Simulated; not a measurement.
A scan (energy against volume; even scaling of the relaxed cell, symmetry kept) gave these values. All values below come from PBEsol (plane waves to 420 eV, PAW, scalar-relativistic).

| Quantity | Value |
|---|---|
| Bulk modulus B₀ (third-order Birch-Murnaghan fit) | 97.0 GPa |
| Pressure derivative B₀′ (fit) | 4.6 |
| Equilibrium volume of the fit | 16.48 Å³/atom |

Task: Of these crystals, all scanned alike, which one is it?
(A) hypothetical CrGe (rock salt)
(B) Al₁₂W (space group Im-3)
(C) CuI (zinc blende)
(D) CsSnI₃ (cubic perovskite)

Result: B, Al₁₂W (space group Im-3). The others have, for the bulk modulus: CrGe 125 GPa, CsSnI3 18.0 GPa, CuI 49.3 GPa

Al12W is run without spin polarisation. All were relaxed with their symmetry unable to fall. CrGe was placed on the rocksalt prototype; in this space group it isn't among the measured cells at hand, so it is a hypothetical phase, unless it forms under other conditions. CuI is run without spin polarisation. Relaxed CrGe ends ferromagnetic. Spin-orbit coupling is left out. This is a high-temperature form of CsSnI3. Other magnetic orders were not checked, so this need not be the ground state. (This holds for the magnetic or f-shell members.)

(Under strain, the slope of the energy per volume gives the stress and its curvature an elastic modulus.)
